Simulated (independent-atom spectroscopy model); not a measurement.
**X-ray reflectivity of TiSi₂ / CeO₂ / Zr / GaAs**

Model calculation of the specular X-ray reflectivity by Parratt recursion with Névot-Croce roughness and Henke factors; no beam divergence or background; θ is the grazing angle of incidence, not 2θ. Photon energy 6930.3 eV; layers from the top.

```
layer  density (g/cm³)  thickness (nm)  roughness of its top (nm)
TiSi₂             3.69            3.58                       0.82
 CeO₂                7             5.8                       0.78
   Zr             6.35            19.1                       0.29
 GaAs             5.32       substrate                       0.99
```

(θ (°), log₁₀ R): (0.090, -0.02), (0.130, -0.03), (0.170, -0.05), (0.210, -0.06), (0.250, -0.08), (0.290, -0.11), (0.330, -0.16), (0.370, -0.28), (0.410, -0.67), (0.450, -1.14), (0.490, -1.25), (0.530, -1.68), (0.570, -1.89), (0.610, -1.97), (0.650, -2.35), (0.690, -3.02), (0.730, -3.28), (0.770, -3.46), (0.810, -4.53), (0.850, -3.97), (0.890, -3.60), (0.930, -3.77), (0.970, -3.94), (1.010, -3.68), (1.050, -3.59), (1.090, -3.78), (1.130, -4.14), (1.170, -4.14), (1.210, -4.00), (1.250, -4.08), (1.290, -4.25), (1.330, -4.18), (1.370, -4.03), (1.410, -4.02), (1.450, -4.12), (1.490, -4.22), (1.530, -4.25), (1.570, -4.28), (1.610, -4.41), (1.650, -4.64)

The reflectivity stays below one half from 0.41° on. Away from its ends the grid shows 4 minima deeper than 0.02 in log₁₀ R, and log₁₀ R is -4.6 at 1.65°.
